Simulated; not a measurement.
## LaGa3Pd2: reading a single point

```
Ga La Pd
1.0
     5.50484   -0.01331    0.07719
    -2.76395    4.68898   -0.01583
     0.06063    0.02064    4.30193
Ga La Pd
3 1 2
Direct
  0.46030 0.96885 0.50502
  0.50261 0.48609 0.49000
  0.00303 0.50410 0.49424
  0.99901 0.97663 0.98483
  0.31250 0.63081 0.99895
  0.65228 0.33105 0.00848
```

Method: PBE, no spin polarisation; PAW, plane waves to 420 eV, 4×4×4 (shifted by 0, 0.5, 0.5 steps) mesh, fermi-dirac occupations (width 0.0134 eV), atoms fixed.

Is the cell too large or too small?

The pressure is 3.1 GPa (compression positive), so with the atoms held at these fractions the cell would first expand; the forces are large, so a full relaxation may end otherwise. The principal stresses 0.9, 3.4, 5.1 GPa differ, so its shape would change too.

How is the charge shared?

Bader charges in e: La +1.43, Ga -0.01 to +0.03, Pd -0.73. In the mean La gives up most and Pd takes most.

Is it stable against the elements?

-0.73 eV an atom against the elements' usual phases (free molecules for gases, crystals otherwise, with no correction for O₂ or N₂), so it is bound against them; other compounds may still compete. Relaxing would lower it.

Metal or insulator?

It is a metal, with about 2.4 states/eV a cell as the mean within 0.25 eV of the Fermi level, mostly Ga p (44 %), La d (24 %) and Pd d (19 %).

Describe some of the short contacts.

Ga–Ga at 2.50 Å: least valence density 0.33 e/Å³ and ELF 0.40 there. Ga–Pd at 2.51 Å: least valence density 0.40 e/Å³ and ELF 0.32 there. La–Pd at 3.03 Å: least valence density 0.23 e/Å³ and ELF 0.18 there. Both are smooth PAW fields, read partly inside the augmentation spheres.

Origin: a strained cell with displaced atoms, so it need not be a known compound. Caveats: the k mesh is coarse if the cell is a metal; f levels without a U or exact exchange are poorly placed.

Time and hardware: the run behind this (6 atoms in its input) took 69 s of wall time on 2 threads (processor not recorded). The program was a development build.
